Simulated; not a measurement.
Si2Mo, one structure, two calculations

Cell: a structure deposited in the COD, ions relaxed with PBE at fixed cell.

```
Si Mo
1.0
    -1.60000    1.60000    3.93050
     1.60000   -1.60000    3.93050
     1.60000    1.60000   -3.93050
Si Mo
2 1
Direct
  0.33493 0.33493 0.00000
  0.66507 0.66507 0.00000
  0.00000 0.00000 0.00000
```

Sites (sets of like atoms) are named by element and the number of their first atom in this list.

First run. All values are calculated (DFT, PBE, plane waves and PAW, scalar-relativistic, 420 eV cutoff, Γ-centred 20×20×20 k-points, Fermi–Dirac smearing 0.05 eV), not measured.

```
site  atom  V_zz (10²¹ V/m²)     η
  Si     1             -1.08  0.00
  Mo     3             -5.84  0.00
```

Second run. The same atoms and settings, except that the functional is LDA.

(1) What does the second run give?

Results:

(1) 

| site | atom | V_zz | η | change of V_zz |
| --- | --- | --- | --- | --- |
| Si | 1 | -1.07 | 0.00 | +0.01 |
| Mo | 3 | -5.93 | 0.00 | -0.09 |

The largest change of V_zz is on Mo, from -5.84 to -5.93. In per cent, |V_zz| changes by +2 on Mo (all sites that start above 2).

The run finds no gap above 0.1 eV (a metal, or nearly one), so the gradients can move by 10 % or more with the k-mesh. Without spin–orbit coupling (the program notes it for Mo) the gradients can shift by some per cent, and by up to a factor of two, as the program warns.
For the second run: At this cell the LDA pressure is -6 GPa, so with LDA the cell would shrink if it were relaxed.

Of two timed runs behind this (inputs of 3 atoms), the shorter took 24 s of wall time and the longer 48 s, on one thread of Arm Neoverse V1. Launch command: `dft run input.yaml --threads 1 --pin off --max-ram 3072MiB --backend cpu --events-out ev --progress --plain --runs-dir out`. The hosts were shared with other jobs. The program was a development build.
